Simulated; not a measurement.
Alloying Cd with Zn

Theory: DFT PBEsol, scalar-relativistic, plane waves, PAW. Settings: 420 eV cutoff, 14×12×14 k-mesh, Gaussian smearing of 0.10 eV, no spin polarisation.

The relaxed crystal:

```
CELL_PARAMETERS angstrom
1.56105 -2.70381 0.00000
-3.25893 -1.88154 2.34785
-1.63543 0.85833 -4.76674
ATOMIC_POSITIONS crystal
Cd 0.33333 0.33333 0.66667
Cd 0.66667 0.66667 0.33333
Cd 0.00000 0.00000 0.00000
```

The mixing energy is per mixed site over the two end members in this structure and cell, which needn't be the stable phases, so a gain doesn't show that the mixture is stable. These are small ordered cells, not random alloys.

```csv
x(Zn),sites with Zn,ΔH_mix (meV/site),V (Å³/atom),excess V (%),space group
0.000,none,0.0,21.08,0.00,C2/m (12)
0.667,1 2,61.7,16.69,1.27,C2/m (12)
1.000,all,0.0,14.18,0.00,R-3m (166)
```

Cost: 3 runs of about 24 core-minutes in all, on AMD EPYC 7R43 (Zen 3) (shared hosts).